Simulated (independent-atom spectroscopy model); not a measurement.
## X-ray fluorescence of NdI₃

Material: NdI₃, density 3.99 g/cm³ (from a DFT-relaxed cell). Calculated with the Sherman equation for a thick sample under monochromatic light: primary fluorescence only, ideal detector. Only a fixed set of main lines is modelled (Kα, Kβ; from Sc Lℓ, Lη, Lα, Lβ1-4,6,15, Lγ1-3; from Gd Mα and Mβ, which are rough), and Siegbahn partners within 80 eV are merged at their weighted mean. Lines under 1 keV or 0.3 % are left out.

Conditions: 40 keV photons, incidence 45°, take-off 45° from the surface.

```csv
energy (keV),assignment,relative intensity,depth (μm)
3.936,"I Lα1,2",0.63,4.0
4.221,I Lβ1,0.39,4.7
28.317,I Kα2,53.3,61
28.612,I Kα1,100.0,62
32.276,"I Kβ1,3",32.2,69
33.047,I Kβ2,6.6,71
```

The depth is the 1/e sampling depth of each line in this geometry.

No peak is listed for Nd: its lines are not excited, lie outside the range or fall under the cut.
